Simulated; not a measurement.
Relaxed CsPbBr$_{3}$ (cubic perovskite):

```yaml
crystal:
  lattice:
    - [12.00556, 0.00000, 0.00000]
    - [6.00278, 6.00278, 0.00000]
    - [0.00000, 0.00000, 6.00278]
  atoms:
    - { symbol: Cs, position: [0.00000, 0.00000, 0.00000] }
    - { symbol: Cs, position: [0.50000, 0.00000, 0.00000] }
    - { symbol: Pb, position: [0.00000, 0.50000, 0.50000] }
    - { symbol: Pb, position: [0.50000, 0.50000, 0.50000] }
    - { symbol: Br, position: [0.75000, 0.50000, 0.50000] }
    - { symbol: Br, position: [0.25000, 0.50000, 0.50000] }
    - { symbol: Br, position: [0.00000, 0.50000, 0.00000] }
    - { symbol: Br, position: [0.50000, 0.50000, 0.00000] }
    - { symbol: Br, position: [0.25000, 0.00000, 0.50000] }
    - { symbol: Br, position: [0.75000, 0.00000, 0.50000] }
```

The atoms are displaced by Q × the pattern below (from a DFPT mode at M = (0.5, 0.5, 0.0), largest move 1; Q in Å), at fixed cell. (q is in reciprocal vectors of the primitive cell; the cell shown is doubled to hold the pattern.)

```csv
atom,x,y,z
Br5,0.000,-1.000,0.000
Br6,0.000,1.000,0.000
Br9,1.000,0.000,0.000
Br10,-1.000,0.000,0.000
```

Atoms not listed stay in place.

These are PBE (plane waves to 420 eV, PAW, scalar-relativistic) values and carry that method's errors. k mesh 6×6×6 (Γ-centred), Fermi-Dirac smearing 0.05 eV. E stands for the smeared free energy. CsPbBr3 was relaxed with its symmetry unable to fall. Spin-orbit coupling is left out, though Pb is heavy. This is a high-temperature form of CsPbBr3. The zero of ΔE is the undisplaced structure.

```
Q (Å)   ΔE (meV/cell)
------  -------------
-0.660          -86.7
-0.550          -84.2
-0.440          -66.9
-0.330          -43.5
-0.220          -21.2
-0.110       withheld
0.000             0.0
0.110        withheld
0.220           -21.2
0.330           -43.5
0.440           -66.9
0.550           -84.2
0.660           -86.7
```

Fit an even polynomial form (powers 2, 4, 6) to the given rows and predict ΔE at Q = 0.110.

Least squares on the 11 given rows: ΔE = (-470.2)·Q² + (661.0)·Q⁴ + (-88.12)·Q⁶, in meV/cell with Q in Å; root-mean-square residual 0.02 meV/cell. At 0.110 the fit gives -5.6 meV/cell; the calculation gives -5.6 meV/cell, the same to the digits shown. The quadratic term alone would give -5.7 meV/cell: it is negative, as the undisplaced cell is unstable along this move.

(For displaced atoms, the force is minus the slope of the energy, and its curvature is a force constant, which sets phonon frequencies.)
